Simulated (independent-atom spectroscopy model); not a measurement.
**Ion backscattering of Ho₃Fe₄Ge₄**

Material: Ho₃Fe₄Ge₄, density 8.791 g/cm³ (from a DFT-relaxed cell). Simulated ion backscattering from a thin film (Rutherford cross sections with L'Ecuyer screening, mean atomic weights, no energy loss or resonances); ideal resolution, and atoms about as light as the ion give no peak.

Conditions: 2 MeV ⁴He ions, scattering angle 150°.

| energy (keV) | assignment | relative intensity | kinematic factor | cross section (b/sr) |
| --- | --- | --- | --- | --- |
| 1530 | Fe | 20.1 | 0.7649 | 0.993 |
| 1628 | Ge | 30.5 | 0.8139 | 1.51 |
| 1827 | Ho | 100.0 | 0.9134 | 6.58 |

Task: How do the shares of the listed intensity compare with the atomic fractions?

Result: Ho: 66.4 % of the intensity, 27.3 % of the atoms; Ge: 20.3 % of the intensity, 36.4 % of the atoms; Fe: 13.4 % of the intensity, 36.4 % of the atoms. The Rutherford cross section grows roughly as Z².
